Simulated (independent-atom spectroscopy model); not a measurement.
Model calculation of the angle-resolved photoelectron peak ratio of a uniform film on a substrate, with effective attenuation lengths from TPP-2M inelastic mean free paths (nominal band gaps) corrected for elastic scattering by the single-scattering albedo, Dirac-Hartree-Slater cross sections, magic-angle geometry in the dipole approximation. Angles are from the surface normal. Film Si₃N₄ (2.9 g/cm³) on GaN (6.15 g/cm³), photon energy 5414.7 eV, peaks Si 1s (film) and Ga 2s (substrate).

Attenuation lengths: 6.49 nm for the film peak in the film, 7.34 nm for the substrate peak in the film and 5.36 nm in the substrate.

Question: The model is R = R∞·[1 − exp(−d/(L_f cos θ))]/exp(−d/(L_s cos θ)), with L_f and L_s the lengths of the film and substrate peaks in the film, and R∞ = 1.172 the ratio of the two bulk signals. How thick is the film?

```csv
emission angle (°),film/substrate ratio
0,0.318
10,0.324
20,0.341
30,0.373
40,0.429
45,0.469
50,0.524
55,0.599
```

Answer: d = 1.6 nm. At normal emission 1 − exp(−d/L_f) = 0.218 and exp(−d/L_s) = 0.804, which gives R ≈ 0.318.
